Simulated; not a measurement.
Computed with DFT PBEsol, scalar-relativistic, plane waves, PAW.

Plane waves to 420 eV, a k mesh through Γ of 6×6×6 on the computed 12-atom cell and Gaussian smearing (0.02 eV); no spin polarisation.

Structure with the computed forces (eV/Å) in the last three columns:

```xyz
12
Lattice="4.7060 0.0000 0.0000 0.0000 4.7060 0.0000 0.0000 0.0000 4.9889" Properties=species:S:1:pos:R:3:forces:R:3 pbc="T T T" pressure_GPa=13.37
O     2.8027    1.2470    2.5299   -0.3980    0.8250    0.0650
O     1.9033    3.4590    0.0355    0.3980   -0.8250    0.0650
O     3.6000    4.2563    1.2827    0.8250    0.3980    0.0650
O     1.1060    0.4497    3.7772   -0.8250   -0.3980    0.0650
O     3.4590    1.9033    4.9534   -0.8250    0.3980   -0.0650
O     1.2470    2.8027    2.4589    0.8250   -0.3980   -0.0650
O     4.2563    3.6000    3.7061    0.3980    0.8250   -0.0650
O     0.4497    1.1060    1.2117   -0.3980   -0.8250   -0.0650
O     4.5618    0.1442    3.7417    0.6270   -0.6270    0.0000
O     0.1442    4.5618    1.2472   -0.6270    0.6270    0.0000
O     2.4972    2.4972    2.4944   -0.6270   -0.6270    0.0000
O     2.2088    2.2088    0.0000    0.6270    0.6270    0.0000
```

Stress tensor (GPa, compression positive):

```
 8.40  0.00  0.00
 0.00  8.40  0.00
 0.00  0.00 23.31
```

The cell holds molecules, and where no dispersion correction was added their binding is poorly described.

Cost: 1 run of about 0.73 core-minutes, on Arm Neoverse N1 (shared hosts).